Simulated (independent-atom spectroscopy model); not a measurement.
Peak areas are calculated for a homogeneous solid (computed cross sections, dipole angular factors, TPP-2M paths, tabulated binding energies of the elements, no chemical shifts). The TPP-2M gap parameter is set to 0, which shortens the paths if the solid is an insulator. Listed are full shells bound by more than 14 eV, with kinetic energy above 150 eV and area above 1 % of the strongest (a doublet is listed only if both partners pass the cuts on binding and kinetic energy, and then whole if its stronger partner passes 1 %); Auger lines and the 2s levels of N, O and F are left out, and shallow levels are bands in real solids. Conditions: photon energy 1253.6 eV, 60° between source and analyser; density 6.165 g/cm³.

Q: Which composition gives this spectrum?

```csv
binding energy (eV),relative intensity
22.3,5.0
37.4,1.7
72.6,4.7
75.1,12.8
77.3,6.6
115.1,55.2
117.8,5.8
122.5,6.8
217.6,20.1
236.3,9.3
304.5,7.7
928.8,100.0
932.7,52.9
948.3,65.6
952.3,26.1
1096.7,10.6
```

In this model the signal per atom, relative to the largest, is 1.00 for the peak at 928.8, 0.0577 for the peak at 117.8, 0.529 for the peak at 932.7.

A. PrAl₈Cu₄
B. PrAlCu
C. PrAlCu₄
D. Pr₂Al₇Cu

A: B. Assignments: 22.3 Pr 5p, 37.4 Pr 5s, 72.6 Al 2p, 75.1 Cu 3p3/2, 77.3 Cu 3p1/2, 115.1 Pr 4d, 117.8 Al 2s, 122.5 Cu 3s, 217.6 Pr 4p3/2, 236.3 Pr 4p1/2, 304.5 Pr 4s, 928.8 Pr 3d5/2, 932.7 Cu 2p3/2, 948.3 Pr 3d3/2, 952.3 Cu 2p1/2, 1096.7 Cu 2s. Intensity over signal per atom gives Pr 100.0/1.00 ≈ 100, Al 5.8/0.0577 ≈ 100, Cu 52.9/0.529 ≈ 100, in the ratio 1 : 1 : 1.
